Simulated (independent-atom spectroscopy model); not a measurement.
**Photoelectron survey of BaTiO₃**

Material: BaTiO₃, density 6.02 g/cm³ (nominal value). Peak areas are calculated for a homogeneous solid (computed cross sections, dipole angular factors, TPP-2M paths, tabulated binding energies of the elements, no chemical shifts). The TPP-2M gap parameter is 3.2 eV. At this photon energy non-dipole terms are ignored and TPP-2M is extrapolated. Listed are full shells bound by more than 14 eV, with kinetic energy above 150 eV and area above 1 % of the strongest (a doublet is listed only if both partners pass the cuts on binding and kinetic energy, and then whole if its stronger partner passes 1 %); Auger lines and the 2s levels of N, O and F are left out, and shallow levels are bands in real solids.

Conditions: photon energy 5414.7 eV, 45° between source and analyser.

| binding energy (eV) | assignment | relative intensity |
| --- | --- | --- |
| 14.8 | Ba 5p3/2 | 3.5 |
| 17.0 | Ba 5p1/2 | 2.0 |
| 30.3 | Ba 5s | 2.4 |
| 32.6 | Ti 3p | 2.4 |
| 58.7 | Ti 3s | 3.4 |
| 89.9 | Ba 4d5/2 | 11.8 |
| 92.6 | Ba 4d3/2 | 8.4 |
| 178.6 | Ba 4p3/2 | 23.7 |
| 192.0 | Ba 4p1/2 | 13.3 |
| 253.5 | Ba 4s | 13.1 |
| 453.8 | Ti 2p3/2 | 12.4 |
| 460.2 | Ti 2p1/2 | 6.5 |
| 532.0 | O 1s | 23.9 |
| 560.9 | Ti 2s | 22.7 |
| 780.5 | Ba 3d5/2 | 60.3 |
| 795.7 | Ba 3d3/2 | 43.0 |
| 1063.0 | Ba 3p3/2 | 100.0 |
| 1137.0 | Ba 3p1/2 | 55.2 |
| 1293.0 | Ba 3s | 46.4 |
| 4966.0 | Ti 1s | 54.4 |

Problem. How do the shares of the listed intensity compare with the atomic fractions?

Solution. Ba: 75.3 % of the intensity, 20.0 % of the atoms; Ti: 20.0 % of the intensity, 20.0 % of the atoms; O: 4.7 % of the intensity, 60.0 % of the atoms. Subshell cross sections and mean free paths differ from peak to peak.
